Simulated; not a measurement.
The relaxed structure here is a generated cell of MnSi: the first start was made by a random draw of sites in a space group, and the end was not matched to a known phase here, so it may be hypothetical. Known forms of MnSi include space group No. 198.

The end point of a relaxation of MnSi. Space group Cmmm (No. 65). All values below come from PBE (plane waves to 420 eV, PAW, scalar-relativistic).

Space group Cmmm (No. 65); a = 7.790 Å, b = 8.245 Å, c = 2.895 Å, α = β = γ = 90.00°

```
atom  site  symmetry       x       y       z
----  ----  --------  ------  ------  ------
Mn      4e     ..2/m  0.2500  0.2500  0.0000
Mn      2b       mmm  0.0000  0.5000  0.0000
Si      2d       mmm  0.5000  0.5000  0.5000
Si      4j       m2m  0.5000  0.2150  0.5000
```
(The calculation used a cell of 6 atoms; values per cell refer to that cell.)

For MnSi, the volume per atom is 15.49 Å³ and the density is 4.45 g/cm³. The band gap comes out as no gap (metallic). The density of states at the Fermi level is about 0.69 states/eV/atom (0.05 eV Fermi–Dirac broadening, 8×8×16 k-mesh), the magnetic moment is net 1.36 μB/atom, ferromagnetic and the shortest distances is Mn–Si 2.29 Å; Si–Si 2.35 Å; Mn–Mn 2.84 Å. The k-mesh is 8×8×16.

Spin state reached: ferromagnetic (net 1.36 μB/atom), from parallel starting moments; other spin orders were not run from this start.

The run could not lose the symmetry of its start, so the end can be a saddle point.
